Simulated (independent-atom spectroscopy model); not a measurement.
## Electron backscattering and penetration of Li₃V₄CrO₈

Material: Li₃V₄CrO₈, density 4.237 g/cm³ (from a DFT-relaxed cell). Monte Carlo simulation with 6000 electron tracks, free-atom Dirac elastic cross sections and the Joy-Luo stopping power; no straggling, secondaries or channelling.

Beam tilt 60° from the normal.

```csv
beam (keV),backscatter coefficient,mean exit energy / beam energy,depth holding 99 % of tracks (nm),median deposition depth (nm),radius holding 90 % of exits (nm)
7,0.40,0.72,320,82,230
10,0.40,0.73,580,150,410
25,0.41,0.73,2700,770,2000
```

Run: 1.2 s of CPU time on 1 thread of Intel(R) Xeon(R) Processor @ 2.60GHz (shared host), peak memory 0.87 GiB.
